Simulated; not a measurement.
LiZnPS₄ (space group I-4)

```
CELL_PARAMETERS angstrom
     -2.86473     2.86473     4.43847
      2.86473    -2.86473     4.43847
      2.86473     2.86473    -4.43847
ATOMIC_POSITIONS crystal
  Li 0.50000 0.50000 0.00000
  Zn 0.00000 0.00000 0.00000
  P  0.25000 0.75000 0.50000
  S  0.92211 0.86238 0.51402
  S  0.13762 0.65163 0.05973
  S  0.34837 0.40809 0.48598
  S  0.59191 0.07789 0.94027
```

The slice is a (001) plane (indices of the conventional cell) through the point (0.922, 0.862, 0.514) (fractional), spanned by u = [101] and v = [011] in vectors of this cell: u (5.73 Å) and v (5.73 Å, at 90° to u). It covers one period; positions are fractions (u, v).

The numbers are results of PBEsol (plane waves to 420 eV, PAW, scalar-relativistic), not measurements. k mesh 8×8×8. Near the nuclei the fields are pseudised (PAW); where an atom keeps semicore shells as valence, they peak there. LiZnPS4 was relaxed with its symmetry unable to fall.

Task: Sketch the electron localisation function (ELF) on this plane as a map.

Result: 
```
|xx3777531000000000003799997x|
|3468876421000000000026899986|
|7788876431100000000015899998|
|8888876532211000000013789998|
|7777776544322211100001478888|
|6666666555544444320000146666|
|3445556677666677652000012333|
|1223456778778888875100000111|
|0112356788888899997410000000|
|0011346788766899998520000000|
|000124678752x589998620000000|
|00001357763xxx79999630000000|
|00001357863xxx69998620000000|
|00001367886xxx79998520000000|
|0000135789876789987410000000|
|0000135789999999876300000000|
|0000123578999988764100000000|
|0001112357888877642000000000|
|0111111234566654320000000000|
|2211111112333322100000000011|
|4432211111111100000000001234|
|7765321111100000000000124567|
|9987642111000000000001356788|
|9999864210000000000002578899|
|8999875310000000000013689998|
|5689875310000000000015799986|
|xx5787531000000000002689996x|
|xx3677531000000000003689996x|
```
Scale: ten equal steps from 0.00 (start of '0') to 0.92 (end of '9'), in the order '0123456789'. Values: electron localisation function (ELF). The map has 28 points along u (one character each, u = 0 at the left) and 28 along v (v = 0 in the bottom row). Points within 0.4 Å of a nucleus are blanked (x), as the pseudised field means little there.
